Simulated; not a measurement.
An input:

Input:
```yaml
crystal:
  lattice:
    - [3.4148024871, 0.0, 0.0]
    - [-1.7074012435, 2.9573057027, 0.0]
    - [0.0, 0.0, 5.7890830012]
  atoms:
    - { symbol: Ti, position: [0.0, 0.0, 0.0] }
    - { symbol: S, position: [0.3333333333, 0.6666666667, 0.2421299497] }
    - { symbol: S, position: [0.6666666667, 0.3333333333, 0.7578700503] }
kpoints:
  mp_grid: { grid: [7, 7, 4] }
hamiltonian:
  xc: hse06
  pseudopotentials: { kind: paw }
scf:
  n_extra_bands: 6
  occupations: { method: fixed }
output:
  eigenvalues: true
  eigenstates:
    e_range: [-9.0, 8.2]
    kpoints:
      - [0.0, 0.0, 0.0]  # VBM
      - [0.0, 0.5, 0.5]  # CBM
      - [0.0, 0.0, 0.0]  # GAMMA
      - [0.0, 0.0, 0.5]  # A
      - [0.3333333333, 0.3333333333, 0.0]  # K
      - [0.3333333333, 0.3333333333, 0.5]  # H
      - [0.5, 0.0, 0.0]  # M
      - [0.5, 0.0, 0.5]  # L
```

**Question.** How many symmetry operations and irreducible k-points will the run report?

**Answer.** 12 operations, 28 of 196 k-points.

**Question.** With a cutoff of 420 eV, how many plane waves at Γ?

**Answer.** 1135.

It took very roughly 3 core-minutes on shared server cores.

The points marked VBM and CBM come from a semilocal run.

Space group P-3m1 (CdI2 type). Symmetry was held in the r²SCAN+D4 relaxation; phonons on a q-mesh show no instability. The run is not spin-polarised.

Potentials: the later of the program's two PAW sets.

The program is a plane-wave DFT code.
